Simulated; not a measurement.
A starting guess for TaMo:

```yaml
crystal:
  lattice:
    - [0.00000, 2.60315, 2.60315]
    - [2.60315, 0.00000, 2.60315]
    - [2.60315, 2.60315, 0.00000]
  atoms:
    - { symbol: Ta, position: [0.00000, 0.00000, 0.00000] }
    - { symbol: Mo, position: [0.50000, 0.50000, 0.50000] }
```

**Question.** What pressure does PBE in a plane-wave PAW code find here?

**Answer.** 15.0 GPa.

**Question.** Cell and atoms are relaxed under the start's symmetry. What changes?

**Answer.** The volume grows by 7.9 % and the energy changes by -62 meV/atom; space group Fm-3m. Structure at the end of this first relaxation, on an 11×11×11 k-mesh:
```yaml
crystal:
  lattice:
    - [0.00000, 2.67027, 2.67027]
    - [2.67027, 0.00000, 2.67027]
    - [2.67027, 2.67027, 0.00000]
  atoms:
    - { symbol: Ta, position: [0.00000, 0.00000, 0.00000] }
    - { symbol: Mo, position: [0.50000, 0.50000, 0.50000] }
```

The start of the workflow was typed in or built on a structure type; neither database checked (COD, Materials Project) lists it. It is a hypothetical rocksalt cell. The PBE relaxation kept the symmetry of its start; whether a distortion lowers the energy is not shown. The run is not spin-polarised. Its formation energy is positive at this level, so the cell is unstable against separation into the elements. Scalar-relativistic: spin–orbit coupling is off unless named, which matters more the heavier the elements.

Potentials: the later of the program's two PAW sets.
